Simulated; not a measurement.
Input and command of a calculation (plane waves; scalar-relativistic PAW potentials unless the input names others):

```yaml
crystal:
  lattice:
    - [3.1792999974, 0.0, 0.0]
    - [-1.5896499987, 2.753354564, 0.0]
    - [0.0, 0.0, 25.5757315357]
  atoms:
    - { symbol: P, position: [0.6666666667, 0.3333333333, 0.3323463099] }
    - { symbol: B, position: [0.3333333333, 0.6666666667, 0.3583113706] }
    - { symbol: P, position: [0.3333333333, 0.6666666667, 0.4354604164] }
    - { symbol: B, position: [0.6666666667, 0.3333333333, 0.4614254771] }
    - { symbol: P, position: [0.6666666667, 0.3333333333, 0.5388073496] }
    - { symbol: B, position: [0.3333333333, 0.6666666667, 0.5635830436] }
    - { symbol: P, position: [0.3333333333, 0.6666666667, 0.6454411213] }
    - { symbol: B, position: [0.6666666667, 0.3333333333, 0.6596203618] }
basis:
  ecutwfc: 420
kpoints:
  mp_grid: { grid: [9, 8, 2] }
hamiltonian:
  xc: pbesol
scf:
  occupations: { method: gaussian, width: 0.05 }
  max_iter: 50
output:
  forces: true
  eigenvalues: true
efield:
  axis: 3
  dipole_correction: true
  ramp_width: 0.04
```

```bash
dft run input.yaml --threads 1 --pin off --max-ram 2560MiB --backend cpu --events-out ev --progress --plain --runs-dir out
```

Abridged log:
```
Warning: crystal.symmetry: narrowed to the stabiliser of the k-point mesh — unitary ops 6 → 1; excluded 5 operations that carry a point of the 9×8×2 mesh (shift [0, 0, 0]) off the mesh (the run samples exactly the mesh kpoints.mp_grid names, as under crystal.symmetry.detect: false, and its converged state has the mesh's symmetry, not the crystal's; ε∞, the Born charges and the force constants of a linear response (`dielectric:` by the response, `phonons.method: dfpt`) are averaged over those of the crystal's operations that the state keeps within a tolerance, where `mesh_tensors`, `unaveraged_ ...
Basis set: ecut = 420 eV, 4381 PW (Γ), exchange–correlation on 48×48×360 points (8 copies of the dense FFT grid, shifted against one another)
Bands: 24, of which v1, the nominal top of the filled ones, is band 16 counted from 1 (15 counted from 0)
Symmetry: 1 space group operations
k-points: 74 of 144 (time reversal used)
SCF iter   1: F=—  HF=-3571.199458 eV  |F-HF|=—  |Δ(HF+E_count)|=         —  Δρ=7.44e-3  dr2=3.61e0  ethr=1.77e-3  p=0.059 e·Å  D=4.76e-2 V/Å  ΔV_dip=-1.22 eV  dr2_dipole=2.04e0  V_vac-E_F(+/−)=4.63/5.84 eV  ⟨swp⟩=8.6  Hψ=12584  notcnv=0  defer=70
efield: sawtooth ramp at fractional position 0.9760 (placed from the atoms, in the widest stretch of the axis that holds none; the zero of the levels goes with the place), width 0.0400; the density the first Hamiltonian is built on has a dipole p = 0.059 e·Å; the dipole correction subtracts the counter field D = 4.76e-2 V/Å, which shifts the + side's vacuum level by -1.22 eV against the − side's; the planar-averaged density in the ramp window peaks in size at 2.5e-5 e/Å³
SCF iter   2: F=—  HF=-3571.158010 eV  |F-HF|=—  |Δ(HF+E_count)|=   4.14e-2  Δρ=4.29e-3  dr2=1.04e0  ethr=1.77e-3  p=0.079 e·Å  D=6.38e-2 V/Å  ΔV_dip=-1.63 eV  dr2_dipole=5.91e-1  V_vac-E_F(+/−)=4.32/5.96 eV  ⟨swp⟩=1.6  Hψ=2461  notcnv=0  defer=169
SCF iter   3: F=—  HF=-3571.148759 eV  |F-HF|=—  |Δ(HF+E_count)|=   9.25e-3  Δρ=6.67e-4  dr2=8.05e-3  ethr=1.77e-3  p=0.074 e·Å  D=6.00e-2 V/Å  ΔV_dip=-1.53 eV  dr2_dipole=2.60e-3  V_vac-E_F(+/−)=4.39/5.92 eV  ⟨swp⟩=1.1  Hψ=1587  notcnv=0  defer=169
SCF iter   4: F=—  HF=-3571.148526 eV  |F-HF|=—  |Δ(HF+E_count)|=   2.33e-4  Δρ=2.95e-4  dr2=7.16e-4  ethr=2.52e-5  p=0.073 e·Å  D=5.93e-2 V/Å  ΔV_dip=-1.52 eV  dr2_dipole=3.38e-4  V_vac-E_F(+/−)=4.36/5.88 eV  ⟨swp⟩=2.6  Hψ=2520  notcnv=0  defer=200
SCF iter   5: F=—  HF=-3571.148533 eV  |F-HF|=—  |Δ(HF+E_count)|=   6.42e-6  Δρ=9.71e-5  dr2=1.68e-4  ethr=2.24e-6  p=0.073 e·Å  D=5.87e-2 V/Å  ΔV_dip=-1.50 eV  dr2_dipole=1.08e-4  V_vac-E_F(+/−)=4.37/5.87 eV  ⟨swp⟩=2.3  Hψ=2629  notcnv=0  defer=200
SCF iter   6: F=—  HF=-3571.148539 eV  |F-HF|=—  |Δ(HF+E_count)|=   5.89e-6  Δρ=4.56e-5  dr2=4.74e-5  ethr=5.24e-7  p=0.072 e·Å  D=5.83e-2 V/Å  ΔV_dip=-1.49 eV  dr2_dipole=2.83e-5  V_vac-E_F(+/−)=4.36/5.86 eV  ⟨swp⟩=1.1  Hψ=1646  notcnv=0  defer=200
SCF iter   7: F=—  HF=-3571.148501 eV  |F-HF|=—  |Δ(HF+E_count)|=   3.77e-5  Δρ=1.34e-5  dr2=1.12e-6  ethr=1.48e-7  p=0.072 e·Å  D=5.81e-2 V/Å  ΔV_dip=-1.49 eV  dr2_dipole=3.93e-7  V_vac-E_F(+/−)=4.37/5.85 eV  ⟨swp⟩=1.3  Hψ=1842  notcnv=0  defer=200
SCF iter   8: F=-3571.148501 eV  HF=-3571.148501 eV  |F-HF|=1.05e-8  |Δ(HF+E_count)|=   6.62e-8  Δρ=4.74e-6  dr2=9.39e-8  ethr=3.13e-10  p=0.072 e·Å  D=5.81e-2 V/Å  ΔV_dip=-1.48 eV  dr2_dipole=6.48e-9  V_vac-E_F(+/−)=4.37/5.85 eV  ⟨swp⟩=14.7  Hψ=12239  notcnv=0
SCF 1 converged in 8 iterations: F = -3571.148501 eV  dr2 = 9.39e-8
SCF converged after 8 iterations
Free energy (F): -3571.148501 eV
Harris-Foulkes:  -3571.148501 eV  (|F-HF|=1.05e-8)
Internal energy: -3571.144431 eV  (E = F + TS)
E sigma→0 (E₀):  -3571.146466 eV
Entropy (-TS):   -0.004071 eV (-0.509 meV/atom)
Fermi energy:    0.877741 eV
Dipole field:    D = 0.058161 V/Å  (p = 0.071961 e·Å, saw-weighted, corrected)
Work function:   Φ+ = 4.3645 eV   Φ− = 5.8520 eV
Levels:          The Fermi level and band energies are counted from a zero that moves with the ramp; work functions are not
--- Forces (eV/Å), atoms counted from 1 ---
  atom   1  P      0.00922249     0.01148248     0.57807167
  atom   2  B     -0.01195725    -0.00702682    -0.82640838
  atom   3  P     -0.00514586    -0.00639965     0.25717504
  atom   4  B      0.00334620     0.00408780    -0.03529734
  atom   5  P      0.00361924     0.00198736     0.02244769
  atom   6  B      0.00390674     0.00928170    -0.00963293
  atom   7  P      0.00247274     0.00574954     0.00886452
  atom   8  B     -0.00541570    -0.01915742     0.00473634
```

One setting here is unusual or wrong in general: a mesh that breaks the symmetry (kpoints.mp_grid.grid: [9, 9, 1] → [9, 8, 2]). For this cell it did little harm to the result: the run converged in 8 SCF iterations with an energy at zero smearing 0.36 meV/atom below the reference's, largest force 0.827 eV/Å, no gap on the mesh. The program drops the symmetry operations that the mesh breaks, which leaves more k-points to solve, 74 here. A reference run on usual settings, whose relaxation ended at this geometry, converged, and the end of its own relaxation has largest force 0.822 eV/Å (on an atom or along a direction that it held fixed), no gap on the mesh.

It took 22 s on 1 thread of Intel(R) Xeon(R) Platinum 8488C (Sapphire Rapids) (shared host), peak memory 0.64 GiB.